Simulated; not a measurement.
Data:

MoN:
Space group Fm-3m (No. 225); a = 4.292 Å, b = 4.292 Å, c = 4.292 Å, α = 90.00°, β = 90.00°, γ = 90.00°

```csv
atom,site,symmetry,x,y,z
Mo,4b,m-3m,0.5000,0.5000,0.5000
N,4a,m-3m,0.0000,0.0000,0.0000
```
(The calculation used a cell of 2 atoms; values per cell refer to that cell.)

This is the PBEsol-relaxed structure.

All from PBEsol (plane waves, PAW), unless another level is named. Give the highest zone-centre frequency.

192 cm^-1.

Give the bulk modulus (Birch–Murnaghan fit).

3590 kbar.

The start of the workflow was typed in or built on a structure type; the Crystallography Open Database copy checked does not list it. COD files the formula under space group No. 186, so this cell is another polymorph or a model. Its standing as an ambient phase is unchecked. The cell was relaxed with PBEsol under the symmetry of its start. At this level the phase is mechanically unstable. The workflow began spin-polarised and lost its moments. As this level gives no gap, phonon frequencies hold no LO–TO term and depend on the k-mesh and smearing (Fermi–Dirac, 0.1 eV here). On the denser mesh and wider smearing of the elastic run this cell carries a stress of 0.4 GPa.

Potentials: the earlier of the program's two PAW sets. The files were generated under PBE; for other functionals the program regenerates the frozen cores, and for LDA and PBEsol the local potential too.
